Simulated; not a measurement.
An input (plane waves, PAW) for AcP (NiAs-type structure) that has something wrong with it:

```yaml
crystal:
  lattice:
    - [4.313094216605, 0.0, 0.0]
    - [-2.156547108302, 3.735249160496, 0.0]
    - [0.0, 0.0, 7.5959814323]
  atoms:
    - { symbol: Ac, position: [0.0, 0.0, 0.0] }
    - { symbol: Ac, position: [0.0, 0.0, 0.5] }
    - { symbol: P, position: [0.3333333333333, 0.6666666666667, 0.25] }
    - { symbol: P, position: [0.6666666666667, 0.3333333333333, 0.75] }
basis:
  ecutwfc: 600
  ecutrho_ratio: 0
kpoints:
  mp_grid: { grid: [8, 8, 4] }
hamiltonian:
  xc: pbesol
scf:
  occupations: { method: gaussian, width: 0.05 }
  max_iter: 75
output:
  forces: true
  stress: true
```

Launched as:
```sh
dft run input.yaml --threads 4 --pin off --max-ram 4096MiB --backend cpu --events-out ev --progress --plain --runs-dir out
```

Problem. What is wrong with it?

Solution. A density cutoff under the waves'. Against the sound input: basis.ecutrho_ratio: 5 → 0 (the cap on iterations is only a precaution).

What the program printed:

```
Error: invalid value for `basis.ecutrho_ratio`: must be in [1, 1024]; got 0
```

The input was refused before any iteration.  The run before the change (PBEsol, 600 eV, 8×8×4 mesh) gave:

```tsv
run	P (GPa)	gap on the mesh (eV)	cell moment (μB)	largest force component (eV/Å)
sound	0.1	metal	–	0.000
```

The cell came from substitution into a structure type; whether the compound takes it is for experiment to say.
